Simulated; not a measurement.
BaN (hypothetical zinc blende, F-43m) at seven volumes, PBE without spin polarisation (plane waves, PAW), scaled uniformly. One row is withheld.

```tsv
V (Å³/atom)	P (GPa)
25.295	4.51
26.129	2.78
26.963	1.29
27.797	0.00
28.631	-1.11
29.465	-2.06
30.299	?
```

Task: Fit the shown pressures and predict the withheld one.

Result: Third-order Birch–Murnaghan: P = (3/2)B₀(x^(7/2) − x^(5/2))[1 + (3/4)(B′ − 4)(x − 1)] with x = (V₀/V)^(2/3). Least squares on the six rows gives V₀ = 27.799 Å³/atom, B₀ = 39.72 GPa, B′ = 3.92. At V = 30.299, x = 0.9442 and P = -2.89 GPa. The run itself gave -2.88 GPa.

The start of the workflow was typed in or built on a structure type; neither database checked (COD, Materials Project) lists it. Whether it is the stable phase at ambient conditions was not checked. The PBE relaxation kept the symmetry of its start; whether a distortion lowers the energy is not shown. The cell has an odd number of electrons and a partly filled N 2p shell, so a ferromagnetic state may lie lower and shift the volume and pressures; it was not tried. Its formation energy is positive at this level, so the cell may be metastable or incomplete. Spin–orbit coupling is left out wherever it is not named.

Potentials: the earlier of the program's two PAW sets.
